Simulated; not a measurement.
MoS2:
```cif
data_Mo2S4
_chemical_formula_sum 'Mo2 S4'
_space_group_name_H-M_alt 'P63/mmc'
_space_group_IT_number 194
_space_group_name_Hall '-P 6c 2c'
_cell_length_a 3.15602
_cell_length_b 3.15602
_cell_length_c 12.12825
_cell_angle_alpha 90.000
_cell_angle_beta 90.000
_cell_angle_gamma 120.000
loop_
_atom_site_label
_atom_site_type_symbol
_atom_site_symmetry_multiplicity
_atom_site_Wyckoff_symbol
_atom_site_fract_x
_atom_site_fract_y
_atom_site_fract_z
_atom_site_occupancy
Mo1 Mo 2 b 0.00000 0.00000 0.25000 1
S1 S 4 f 0.33333 0.66667 0.12119 1
```

Relaxed at zero pressure with DFT-PBE+D3(BJ) with PAW potentials.

Task: The volume is raised by 6 % and shape and atoms relax at that volume. What pressure results, and how do the axes share the change?

Result: -1.7 GPa; a 0.4 %, b 0.4 %, c 5.1 %; the energy rises by 6 meV/atom.

Task: The gap sampled on the k-mesh is 0.84 eV before. And after?

Result: 1.11 eV.

Task: Give the new structure.

Result: 
Space group P6₃/mmc (No. 194); a = 3.169 Å, b = 3.169 Å, c = 12.751 Å, α = 90.00°, β = 90.00°, γ = 120.00°

```tsv
atom	site	symmetry	x	y	z
Mo	2b	-6m2	0.0000	0.0000	0.2500
S	4f	3m.	0.3333	0.6667	0.1274
```

The phase is kept; no other phase was compared at this pressure.

Space group P6_3/mmc. The workflow started from a Materials Project entry (that database holds measured and hypothetical structures alike). Its sites differ from those of the usual phase in this space group: another stacking or structure type. The PBE+D3(BJ) relaxation kept the symmetry of its start; whether a distortion lowers the energy is not shown. The run is not spin-polarised. Spin–orbit coupling is left out wherever it is not named.

Potentials: the earlier of the program's two PAW sets.
